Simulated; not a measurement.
## Sr3CoN3: gradients before and after relaxing the atoms

Start: a Materials Project structure (computed, not necessarily an observed phase), atoms as given.

```cif
data_Sr3CoN3
_symmetry_space_group_name_H-M 'P6_3/m'
_symmetry_Int_Tables_number 176
_cell_length_a 7.5925
_cell_length_b 7.5925
_cell_length_c 5.2777
_cell_angle_alpha 90.000
_cell_angle_beta 90.000
_cell_angle_gamma 120.000
loop_
_atom_site_label
_atom_site_type_symbol
_atom_site_symmetry_multiplicity
_atom_site_Wyckoff_symbol
_atom_site_fract_x
_atom_site_fract_y
_atom_site_fract_z
Sr Sr 6 h 0.9163 0.6380 0.2500
Co Co 2 c 0.6667 0.3333 0.7500
N N 6 h 0.8857 0.5768 0.7500
```

One atom of each set is listed.

All values are calculated (DFT, PBE, plane waves and PAW, scalar-relativistic, collinear spin, 420 eV cutoff, Γ-centred 5×5×6 k-points, Fermi–Dirac smearing 0.05 eV), not measured. Start moments as typed (μB): 4 on each Co, none on the rest. The program fits them to the shells of the files, so those used differ somewhat.

The largest force at the start is 0.17 eV/Å. Relaxing the ions at fixed cell moves them by 0.011 Å at most (atom 13, N) and 0.008 Å rms.

```tsv
site	moved (Å)	first shell before	first shell after	V_zz before (10²¹ V/m²)	η before
Sr	0.005	5 N at 2.61–2.80 Å	5 N at 2.62–2.80 Å	8.29	0.11
Co	0.000	3 N at 1.76 Å	3 N at 1.75 Å	-9.74	0.00
N	0.011	1 Co at 1.76 Å	1 Co at 1.75 Å	-1.47	0.84
```

Task: What are V_zz and η after the relaxation?

Result: 

```csv
site,V_zz after,η after,change of V_zz
Sr,8.12,0.10,-0.17
Co,-9.98,0.00,-0.24
N,-1.48,0.80,-0.01
```

The largest change of V_zz is on Co, from -9.74 to -9.98. In per cent, |V_zz| changes by -2 on Sr, +2 on Co (all sites that start above 2).

With no gap above 0.1 eV, as in a metal, the gradients can converge slowly in k. Without spin–orbit coupling (the program notes it for Sr) the gradients can shift by some per cent, and by up to a factor of two, as the program warns. Semilocal functionals can leave a metal where correlation in the d or f shell opens a gap in the real compound, and that would change the values at and beside Co. With these PAW files V_zz is typically within 2 to 3 % of all-electron values, but misses above 10 % occur on Co. The run lost most of its start moments on Co; a state with other moments may lie lower. All moments are parallel here, as the start or the cell imposes; many such compounds order antiparallel, where fields and spin densities carried over to other atoms largely cancel. The magnetic order is the one that the run reached from its start moments, not necessarily the measured one (the real compound may not order at all).

Of two timed runs behind this (inputs of 14 atoms), the shorter took 3.6 min of wall time and the longer 9.8 min, on one thread of Intel Xeon at 2.5 GHz (Skylake/Cascade Lake). Launch command: `dft run input.yaml --threads 1 --pin off --max-ram 3072MiB --backend cpu --events-out ev --progress --plain --runs-dir out`. The hosts were shared with other jobs. The program was a development build.
